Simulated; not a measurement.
Sr3BiN:
```yaml
crystal:
  lattice:
    - [5.17116, 0.00000, 0.00000]
    - [0.00000, 5.17116, 0.00000]
    - [0.00000, 0.00000, 5.17116]
  atoms:
    - { symbol: Sr, position: [0.50000, 0.50000, 0.00000] }
    - { symbol: Sr, position: [0.00000, 0.50000, 0.50000] }
    - { symbol: Sr, position: [0.50000, 0.00000, 0.50000] }
    - { symbol: Bi, position: [0.00000, 0.00000, 0.00000] }
    - { symbol: N, position: [0.50000, 0.50000, 0.50000] }
```

Relaxed with PBEsol. Special points in fractions of this cell's reciprocal vectors: Γ (0.000, 0.000, 0.000); X (0.000, 0.500, 0.000); M (0.500, 0.500, 0.000); R (0.500, 0.500, 0.500).

Q: List the band energies nearest the Fermi level at these points for PBEsol with spin–orbit coupling (plane waves, PAW).

A: In eV from the Fermi level; about four levels below and three above (degenerate sets whole), none deeper than 8.9 eV; points with the same levels are listed once.

| k | below | above |
|---|---|---|
| Γ | -0.02 -0.02 -0.02 -0.02 | 0.02 0.02 0.02 0.02 |
| X | -0.91 -0.91 -0.86 -0.86 | 1.23 1.23 1.51 1.51 |
| M | -1.51 -1.51 -1.17 -1.17 | 1.89 1.89 2.64 2.64 2.65 2.65 |
| R | -1.46 -1.46 -1.46 -1.46 | 1.64 1.64 1.64 1.64 |

Space group Pm-3m (anti-perovskite). The workflow started from a Materials Project entry (that database holds measured and hypothetical structures alike); the Crystallography Open Database copy checked does not list it. Whether it is the stable phase at ambient conditions was not checked. The PBEsol relaxation kept the symmetry of its start; whether a distortion lowers the energy is not shown.

Potentials: the later of the program's two PAW sets.
